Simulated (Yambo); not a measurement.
BSE-type run in Yambo on Ga3AlN4 (space group Pm, No. 6), at zero momentum.

Quantum ESPRESSO step (PBE, PseudoDojo standard norm-conserving files, scalar-relativistic):
```
&CONTROL
  calculation = 'nscf'
  pseudo_dir = './pseudo'
  outdir = './out'
/
&SYSTEM
  ibrav = 0
  nat = 8
  ntyp = 3
  ecutwfc = 84.0
  ecutrho = 336.0
  occupations = 'fixed'
  force_symmorphic = .true.
  nbnd = 68
/
&ELECTRONS
  conv_thr = 8e-09
  diago_full_acc = .true.
  diago_thr_init = 1e-08
/
ATOMIC_SPECIES
N 14.0070 N.upf
Al 26.9815 Al.upf
Ga 69.7230 Ga.upf
CELL_PARAMETERS angstrom
  5.143164813000   0.000000000000  -0.000255520000
  0.000000000000   3.165703312000   0.000000000000
 -0.003983510000   0.000000000000   5.479616958000
ATOMIC_POSITIONS crystal
N   0.119609284700   0.500000000000   0.340180605400
N   0.117595846100   0.000000000000   0.826290612100
N   0.620291914300   0.000000000000   0.166152300800
N   0.631304756300   0.500000000000   0.667322055100
Al   0.000656526400   0.500000000000   0.667418685200
Ga   0.499103931000   0.500000000000   0.335037859700
Ga   0.499051695200   0.000000000000   0.831414190000
Ga   0.999786046000   0.000000000000   0.166183691800
K_POINTS automatic
4 8 4 0 0 0
```

Yambo input:
```
rim_cut
optics
bse
bss
dipoles
em1s
RandQpts= 1000000
RandGvec= 1 Ry
FFTGvecs= 40 Ry
Chimod= "HARTREE"
BSKmod= "SEX"
BSEmod= "resonant"
BSSmod= "hs"
BSENGexx= 15 Ry
BSENGBlk= 3 Ry
% KfnQP_E
 1.059 | 1.0 | 1.0 |
%
% BSEQptR
 1 | 1 |
%
% BSEBands
 21 | 37 |
%
% BEnRange
 0.0 | 10.7 | eV
%
% BDmRange
 0.15 | 0.15 | eV
%
BEnSteps= 214
% BLongDir
 0.0 | 0.0 | 1.0 |
%
BSHayTrs= -0.02
BSSNEig= 24
WRbsWF
% BndsRnXs
 1 | 64 |
%
NGsBlkXs= 3 Ry
% LongDrXs
 1.0 | 1.0 | 1.0 |
%
```

From the report:

The dimension is k points × valence × conduction bands = 128 × 11 × 6 = 8448.
```
  [SLEPC] Approach                          : Krylov-Schur
  [SLEPC] Number of requested eigenvalues   :  24
  [SLEPC] Number of eigenvalues        [NEV]:  24
   [K] Dimension                                    :   8448
   [K] Bands                                        :   21   37
   [K] Exchange res                                 : yes
   [K] Correlation res                              : yes
   [K] W interaction is bare                        : no
   [K] RL vectors exchange                          :   603
   [K] RL vectors correlation                       :   59
   [W] Matrix size                                  :   59
   [W] Bands                                        :    1   64
   [W] Coulomb Cutoff                               : none
   [W] Hxc Kernel                                   : HARTREE
```

Bands and orbitals come from the standard potentials; the scissor and the G0W0 gaps come from a run at the same geometry on the stringent ones, which hold whole semicore shells in the valence.

Spin-orbit coupling is not included.

Geometry relaxed with PBEsol.

The structure is a Materials Project entry; no match was found in the copy of COD used, and its stability was not checked.
